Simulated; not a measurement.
Bi2Se3:
```xyz
5
Lattice="2.0746 1.1978 9.8236 -2.0746 1.1978 9.8236 0.0000 -2.3955 9.8236" Properties=species:S:1:pos:R:3 pbc="T T T"
Bi     0.0000     0.0000    11.7589
Bi     0.0000     0.0000    17.7118
Se     0.0000     0.0000     0.0000
Se     0.0000     0.0000     6.3391
Se     0.0000     0.0000    23.1316
```

Relaxed with r²SCAN+D4.

Q: Give charges and volumes of the independent atoms from Bader basins, the unnamed program at the r²SCAN+D4 level (PAW).

A: 

```csv
atom,Bader charge (e),Bader volume (Å³)
Bi1,+1.11,24.2
Se3,-0.91,30.1
Se4,-0.66,33.9
```

Space group R-3m. Symmetry was held in the r²SCAN+D4 relaxation. Scalar-relativistic: spin–orbit coupling is off unless named, which matters more the heavier the elements.

Potentials: the earlier of the program's two PAW sets. The files were generated under PBE; for other functionals the program regenerates the frozen cores, and for LDA and PBEsol the local potential too.
